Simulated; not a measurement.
NaF (rock salt, space group No. 225) at seven volumes, the unnamed program at the HSE06 level (PAW), scaled uniformly. One row is withheld.

```
V (Å³/atom)  P (GPa)  gap on the k-mesh (eV)
-----------  -------  ----------------------
11.350          5.78                    9.06
11.724          3.52                    8.85
12.098             ?                       ?
12.472          0.00                    8.46
12.847         -1.36                    8.29
13.221         -2.51                    8.13
13.595         -3.48                    7.98
```

Fit the shown pressures and predict the withheld one.

P = (3/2)B₀(x^(7/2) − x^(5/2))[1 + (3/4)(B′ − 4)(x − 1)] with x = (V₀/V)^(2/3). Least squares on the six rows gives V₀ = 12.472 Å³/atom, B₀ = 49.3 GPa, B′ = 4.62. At V = 12.098, x = 1.0205 and P = 1.61 GPa. The run itself gave 1.61 GPa.

Do the same for the gap.

A parabola in y = ln(V/V₀) gives E_g = 8.46 + (-6.0)y + (4)y² eV; at y = -0.0304 that is 8.65 eV. The run gave 8.65 eV.

Space group Fm-3m (rock salt). Symmetry was held in the HSE06 relaxation.

Potentials: the later of the program's two PAW sets.
